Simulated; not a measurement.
CoMo and its competing phases

Computed with DFT PBE, scalar-relativistic, plane waves, PAW. Settings: cutoff 420 eV, Γ-centred meshes spaced at most about 0.3 Å⁻¹, and about 0.25 Å⁻¹ or finer for metals (2π included), Gaussian smearing. Spin is collinear in cells that carry moments; the others ran without spin or lost their moments.

Energies over the elements count from the elements' standard structures at the same level, with no fitted energy shifts.

Temperature and zero-point effects are left out. A magnetic state wasn't ruled out in cells without spin, among them CoMo P4/mmm. The magnetic state reached may not be the lowest.

The competitors are the elements and 5 reference phases of this chemical system (from databases or known types: Co2Mo3, Co3Mo, Co7Mo6, CoMo, CoMo3), relaxed at the same level; other known phases may be missing.

The candidate was reached from: VPt type (P4/mmm).

```cif
data_structure
_symmetry_space_group_name_H-M 'P4/mmm'
_symmetry_Int_Tables_number 123
_cell_length_a 2.6418
_cell_length_b 2.6418
_cell_length_c 3.7066
_cell_angle_alpha 90.000
_cell_angle_beta 90.000
_cell_angle_gamma 90.000
_cell_volume 25.87
loop_
_atom_site_label
_atom_site_type_symbol
_atom_site_symmetry_multiplicity
_atom_site_Wyckoff_symbol
_atom_site_fract_x
_atom_site_fract_y
_atom_site_fract_z
_atom_site_occupancy
Co1 Co 1 d 0.50000 0.50000 0.50000 1
Mo1 Mo 1 a 0.00000 0.00000 0.00000 1
```

Question: Where does it stand against these competitors?

Answer: Not stable. Its formation energy is 0.023 eV/atom. The lowest competing mixture at this composition is this:

```
phase         space group             source  share of atoms  ΔE_f (eV/atom)
   Mo                   -            element          0.3333           0.000
Co3Mo  P6_3/mmc (No. 194)  Materials Project          0.6667          -0.061
```

The mixture lies at -0.041 eV/atom, and the candidate lies 64 meV/atom above it. The candidate matches no cell in the subsets of the Crystallography Open Database and the Materials Project at hand. It is metastable at best. Checks: no imaginary mode at Γ (other wave vectors untested). It has the CuAu (L1_0) type.
